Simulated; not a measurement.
TlCl:
```xyz
2
Lattice="3.9313 0.0000 0.0000 0.0000 3.9313 0.0000 0.0000 0.0000 3.9313" Properties=species:S:1:pos:R:3 pbc="T T T"
Tl     0.0000     0.0000     0.0000
Cl     1.9657     1.9657     1.9657
```

Relaxed with r²SCAN+D4. Special points in fractions of this cell's reciprocal vectors: Γ (0.000, 0.000, 0.000); X (0.000, 0.500, 0.000); M (0.500, 0.500, 0.000); R (0.500, 0.500, 0.500).

List the band energies nearest the valence-band maximum at these points for DFT-r²SCAN+D4 with spin–orbit coupling with PAW potentials.

In eV from the valence-band maximum; about four levels below and three above (degenerate sets whole), none deeper than 8.9 eV; points with the same levels are listed once.

```
k                    below                          above
-  -----------------------  -----------------------------
Γ  -1.22 -1.22 -1.22 -1.22  6.47 6.47 8.50 8.50 8.50 8.50
X    -0.87 -0.87 0.00 0.00            2.48 2.48 6.35 6.35
M  -2.55 -2.55 -0.87 -0.87            4.52 4.52 5.57 5.57
R  -1.73 -1.73 -1.73 -1.73  2.22 2.22 3.53 3.53 3.53 3.53
```

Space group Pm-3m (CsCl type). The r²SCAN+D4 relaxation kept the symmetry of its start; phonons on a q-mesh show weakly imaginary modes.

Potentials: the later of the program's two PAW sets.
